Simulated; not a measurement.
Unnamed-code input:

Unnamed-code input:
```yaml
crystal:
  lattice:
    - [5.9610592811, 0.0, 0.0]
    - [0.0, 5.9610592811, 0.0]
    - [0.0, 0.0, 5.9610592811]
  atoms:
    - { symbol: Ta, position: [0.0, 0.0, 0.0] }
    - { symbol: Cu, position: [0.0, 0.5, 0.0] }
    - { symbol: Cu, position: [0.5, 0.0, 0.0] }
    - { symbol: Cu, position: [0.0, 0.0, 0.5] }
    - { symbol: Te, position: [0.2564368141, 0.7435631859, 0.7435631859] }
    - { symbol: Te, position: [0.7435631859, 0.7435631859, 0.2564368141] }
    - { symbol: Te, position: [0.7435631859, 0.2564368141, 0.7435631859] }
    - { symbol: Te, position: [0.2564368141, 0.2564368141, 0.2564368141] }
kpoints:
  mp_grid: { grid: [5, 5, 5] }
  band_path:
    path:
      - [[0.0, 0.0, 0.0], [0.0, 0.5, 0.0], [0.5, 0.5, 0.0], [0.0, 0.0, 0.0], [0.5, 0.5, 0.5], [0.0, 0.5, 0.0]]  # Γ-X-M-Γ-R-X
      - [[0.5, 0.5, 0.5], [0.5, 0.5, 0.0]]  # R-M
      - [VBM, CBM]
    npoints: 18
hamiltonian:
  xc: r2scan
  pseudopotentials: { kind: paw }
scf:
  n_extra_bands: 16
  convergence: { dr2_threshold: 0.0000000001 }
  occupations: { method: fixed }
checkpoint: { write: static.run }
output:
  forces: true
  stress: true
  eigenvalues: true
  cutoff_correction: 700 eV
  dos:
    e_range: [-15.0, 12.0]
    de: 0.05
    nscf_kmesh: { grid: [7, 7, 7] }
    projected: { site_lists: { cell: [Cu, Ta, Te] } }
```

Output (shortened):

```
Pseudopotentials: kind: paw
Pseudopotential: Ta, paw, valence charge 13
Pseudopotential: Cu, paw, valence charge 19
Pseudopotential: Te, paw, valence charge 16
Functional definition: r2SCAN
Crystal: 8 atoms, lattice volume = 211.822 Å³
Basis set: ecut = 500 eV, 5449 PW (Γ), exchange–correlation on 180×180×180 points (64 copies of the dense FFT grid, shifted against one another)
Bands: 83, of which v1, the nominal top of the filled ones, is band 67 counted from 1 (66 counted from 0)
Symmetry: 24 space group operations
Space group: P-43m (ITA 215), of the structure as read, at distance tolerance 6.0e-5 Å
k-points: 10 of 125 (time reversal used)
PAW frozen core: Ta, regenerated for the run's functional
PAW frozen core: Cu, regenerated for the run's functional
PAW frozen core: Te, regenerated for the run's functional
Initial wavefunctions: pseudopotential atomic-orbital guess
Eigensolver: davidson
Functional: x = r2scan, c = r2scan; τ floored in thin density (d = 2e-4 eV/Å³)
SCF iter   1: F=—  HF=-57819.994188 eV  |F-HF|=—  |Δ(HF+E_count)|=         —  Δρ=2.25e-2  dr2=7.61e-1  dr2_τ=2.61e-2  ethr=1.77e-3  ⟨swp⟩=4.9  Hψ=2668  notcnv=0  defer=123
all-band conjugate gradients solve this SCF's bands
preconditioner: auto → Resta (q_TF=auto, 2.528 Å⁻¹)
SCF iter   2: F=—  HF=-57820.062746 eV  |F-HF|=—  |Δ(HF+E_count)|=   6.86e-2  Δρ=2.01e-2  dr2=5.84e-1  dr2_τ=1.75e-2  ethr=5.68e-4  ⟨swp⟩=2.3  Hψ=1653  notcnv=0  defer=123
SCF iter   3: F=—  HF=-57819.933367 eV  |F-HF|=—  |Δ(HF+E_count)|=   1.29e-1  Δρ=4.14e-3  dr2=2.87e-2  dr2_τ=3.45e-4  ethr=4.35e-4  ⟨swp⟩=2.0  Hψ=1017  notcnv=0  defer=120
SCF iter   4: F=—  HF=-57819.931013 eV  |F-HF|=—  |Δ(HF+E_count)|=   2.35e-3  Δρ=1.47e-3  dr2=4.50e-3  dr2_τ=1.53e-4  ethr=2.14e-5  ⟨swp⟩=2.0  Hψ=1236  notcnv=0  defer=139
SCF iter   5: F=—  HF=-57819.931177 eV  |F-HF|=—  |Δ(HF+E_count)|=   1.64e-4  Δρ=7.47e-4  dr2=1.03e-3  dr2_τ=4.32e-5  ethr=3.36e-6  ⟨swp⟩=2.0  Hψ=993  notcnv=0  defer=139
SCF iter   6: F=—  HF=-57819.931154 eV  |F-HF|=—  |Δ(HF+E_count)|=   2.28e-5  Δρ=2.38e-4  dr2=1.14e-4  dr2_τ=5.13e-6  ethr=7.71e-7  ⟨swp⟩=2.0  Hψ=1012  notcnv=0  defer=139
SCF iter   7: F=—  HF=-57819.931181 eV  |F-HF|=—  |Δ(HF+E_count)|=   2.71e-5  Δρ=1.55e-4  dr2=5.36e-5  dr2_τ=4.08e-7  ethr=8.48e-8  ⟨swp⟩=2.1  Hψ=1039  notcnv=0  defer=107
SCF iter   8: F=—  HF=-57819.931171 eV  |F-HF|=—  |Δ(HF+E_count)|=   1.03e-5  Δρ=4.61e-5  dr2=5.33e-6  dr2_τ=3.80e-8  ethr=4.00e-8  ⟨swp⟩=1.3  Hψ=737  notcnv=0  defer=106
SCF iter  13: F=-57819.931109 eV  HF=-57819.931109 eV  |F-HF|=7.28e-12  |Δ(HF+E_count)|=  1.46e-11  Δρ=8.74e-8  dr2=1.93e-11  dr2_τ=3.28e-12  ethr=1.00e-12  ⟨swp⟩=4.0  Hψ=2672  notcnv=0
SCF 1 converged in 13 iterations: F = -57819.931109 eV  dr2 = 1.93e-11
NSCF: frozen V_eff on 20 k-points
NSCF: frozen V_eff on 20 k-points
NSCF: frozen V_eff on 20 k-points
NSCF: frozen V_eff on 10 k-points
NSCF: frozen V_eff on 9 k-points
NSCF: frozen V_eff on 8 k-points
NSCF: frozen V_eff on 8 k-points
NSCF: frozen V_eff on 8 k-points
NSCF: frozen V_eff on 129 k-points
NSCF: frozen V_eff on 20 k-points
SCF converged after 13 iterations
Free energy (F): -57819.931109 eV
Harris-Foulkes:  -57819.931109 eV  (|F-HF|=7.28e-12)
Internal energy: -57819.931109 eV  (E = F + TS)
E sigma→0 (E₀):  -57819.931109 eV
Estimated correction to a cutoff of 700 eV: -0.008596 eV
Fermi energy:    8.835723 eV
--- Per-component energies (eV) ---
  E_band       = -2865.256296
  E_kinetic    = 1986.697972
  E_local      = -24543.930410  (includes V_loc(G=0)·N_el)
  E_nonlocal   = -23.476363
  E_hartree    = 11938.479389
  E_xc         = -913.114982
  E_vxc        = -1037.436288  (∫ρ·V_xc dr)
  E_paw        = -32219.285984  (= ΣΔE_a)
  E_vpaw       = -3189.013756  (= ΣTr[D̂ρ^β])
  E_aug_tail   = 0.000386  (compensation charges beyond the density's cutoff)
  E_vtau       = 64.943763  (kinetic-family band-sum trace: ∫τ·v_τ [+ j·A + Jᵃ·Aᵃ] dr)
  E_ewald      = -14044.780936
  E_core_change = -0.520182  (= ΣΔE_core)
  E_smearing   =  0.000000  (= −TS)
  E_closure    = 0.000000  (closes the sum)
  Σ components = -57819.931109   (vs F -57819.931109, Δ=0.00e0)
  [band-id]    e_kinetic+e_local+e_nonlocal+2·e_hartree+e_vxc+e_vpaw+e_augmentation_tail+e_vtau = -2865.255915   (vs E_band -2865.256296, Δ=3.80e-4)
--- Forces (eV/Å), atoms counted from 1 ---
  atom   1  Ta     0.00000000     0.00000000     0.00000000
  atom   2  Cu     0.00000000     0.00000000     0.00000000
  atom   3  Cu     0.00000000     0.00000000     0.00000000
  atom   4  Cu     0.00000000     0.00000000     0.00000000
  atom   5  Te     0.00034518    -0.00034518    -0.00034518
  atom   6  Te    -0.00034518    -0.00034518     0.00034518
  atom   7  Te    -0.00034518     0.00034518    -0.00034518
  atom   8  Te     0.00034518     0.00034518     0.00034518
  max |Σ_I F_I| component: 5.20e-17 eV/Å
--- Stress (GPa, compression-positive) ---
        0.001235       0.000000       0.000000
        0.000000       0.001235       0.000000
        0.000000       0.000000       0.001235
  P = ⅓ Tr σ = 0.0012 GPa (0.012 kbar)
  The stress holds the Pulay correction. Without it, at fixed plane waves, as pw.x and ABINIT print it: P = -0.0362 GPa
  The stress includes an estimate of the error left by incomplete SCF convergence (largest component  0.0000 GPa …
--- Band table (eV; the first three rows and the last of 10) ---
  k-point 0: bands = ["-106.9438", "-106.9438", "-106.9438", "-62.8095", "-62.8095", "-62.8095", "-62.7662", "-62.7662", "-62.7662", "-62.7661", "-62.7661", "-62.7661", "-61.0813", "-28.3570", "-28.3570", "-28.3570", "-28.3310", "-28.3310", "-28.3288", "-28.3288", "-28.3288", "-28.3271", "-28.3271", "-28.3271", "-28.3160", "-28.3006", "-28.3006", "-28.3006", "-28.2998", "-28.2998", "-28.2976", "-28.2976", "-28.2976", "-26.9220", "-26.9220", "-26.9220", "-3.5337", "-2.0999", "-2.0999", "-2.0999", "3.5688", "3.5688", "3.8641", "5.4651", "5.4651", "5.4651", "5.9502", "5.9502", "5.9502", "6.1906", "6.1906", "6.2648", "6.2648", "6.2648", "6.7111", "6.7111", "6.7132", "7.0155", "7.0155", "7.0155", "7.1341", "7.4541", "7.4541", "7.4541", "8.6695", "8.6695", "8.6695", "10.6321", "10.6321", "10.8435", "10.8435", "10.8435", "12.0384", "13.3327", "13.5157", "13.5157", "14.6976", "14.6976", "14.6976", "14.9789", "14.9789", "14.9789", "18.4234"]
  k-point 1: bands = ["-106.9438", "-106.9438", "-106.9438", "-62.8095", "-62.8095", "-62.8095", "-62.7662", "-62.7662", "-62.7662", "-62.7661", "-62.7661", "-62.7661", "-61.0812", "-28.3574", "-28.3568", "-28.3568", "-28.3308", "-28.3306", "-28.3290", "-28.3287", "-28.3287", "-28.3275", "-28.3273", "-28.3273", "-28.3154", "-28.3007", "-28.3005", "-28.3005", "-28.2998", "-28.2996", "-28.2978", "-28.2978", "-28.2978", "-26.9223", "-26.9220", "-26.9220", "-3.4293", "-2.2611", "-2.0982", "-2.0982", "3.6726", "3.7780", "4.0263", "5.3134", "5.4846", "5.4846", "5.7294", "5.9199", "5.9199", "5.9283", "6.2333", "6.2918", "6.2918", "6.3995", "6.6382", "6.6538", "6.7126", "6.9843", "6.9931", "6.9931", "7.1947", "7.3907", "7.4017", "7.4017", "8.3392", "8.6106", "8.6106", "10.4999", "10.7904", "10.8928", "10.9769", "10.9769", "12.7260", "13.4830", "13.7630", "13.8723", "14.6857", "14.6857", "14.7308", "14.9604", "15.5499", "15.5499", "18.8575"]
  k-point 2: bands = ["-106.9438", "-106.9438", "-106.9438", "-62.8095", "-62.8095", "-62.8095", "-62.7662", "-62.7662", "-62.7662", "-62.7661", "-62.7661", "-62.7661", "-61.0812", "-28.3580", "-28.3566", "-28.3566", "-28.3303", "-28.3297", "-28.3296", "-28.3286", "-28.3286", "-28.3285", "-28.3275", "-28.3275", "-28.3144", "-28.3007", "-28.3002", "-28.3002", "-28.2999", "-28.2991", "-28.2984", "-28.2983", "-28.2983", "-26.9227", "-26.9220", "-26.9220", "-3.1611", "-2.6169", "-2.0956", "-2.0956", "3.8932", "4.3009", "4.4386", "4.9089", "5.3320", "5.3358", "5.5176", "5.5176", "5.8760", "5.8760", "6.2666", "6.3594", "6.3594", "6.5471", "6.5670", "6.5874", "6.7128", "6.8426", "6.8426", "6.9399", "7.3316", "7.3823", "7.4313", "7.4313", "7.8327", "8.5037", "8.5037", "10.3467", "10.8441", "11.1402", "11.1402", "11.2135", "13.2877", "13.5638", "14.4833", "14.7866", "15.0048", "15.2512", "15.2512", "15.8189", "16.4998", "16.4998", "17.0422"]
  k-point 9: bands = ["-106.9438", "-106.9438", "-106.9438", "-62.8097", "-62.8095", "-62.8095", "-62.7662", "-62.7662", "-62.7662", "-62.7661", "-62.7661", "-62.7661", "-61.0811", "-28.3574", "-28.3572", "-28.3572", "-28.3294", "-28.3294", "-28.3291", "-28.3291", "-28.3290", "-28.3290", "-28.3279", "-28.3279", "-28.3142", "-28.3001", "-28.3000", "-28.3000", "-28.2998", "-28.2998", "-28.2982", "-28.2982", "-28.2980", "-26.9226", "-26.9226", "-26.9226", "-2.6501", "-2.4260", "-2.4237", "-2.4237", "3.9785", "3.9785", "4.0132", "4.1680", "5.5706", "5.5706", "5.6752", "5.6752", "5.7274", "5.8389", "5.9889", "5.9889", "6.5475", "6.5475", "6.6210", "6.6480", "6.6480", "6.6564", "6.8759", "7.2936", "7.2936", "7.3666", "7.4803", "7.4803", "8.7484", "8.7484", "8.8357", "11.0362", "11.0362", "11.3026", "11.7138", "11.7138", "12.8459", "13.3011", "13.3011", "13.8922", "15.1774", "15.1774", "15.5667", "15.8450", "16.2182", "16.2182", "17.3184"]
  band table: 83 of 83 bands, residual norms ≤ 1.0e-3 eV
```

Cost: around 9 core-minutes (rough) on shared cores.

The first step of the workflow began from a Materials Project structure, measured or hypothetical; the Crystallography Open Database copy checked does not list it. Whether it is the stable phase at ambient conditions was not checked. The cell was relaxed with r²SCAN under the symmetry of its start; whether a distortion lowers the energy is not shown. No spin polarisation was allowed. Spin–orbit coupling is left out wherever it is not named.

Potentials: the later of the program's two PAW sets.

The unnamed code is a plane-wave DFT program.
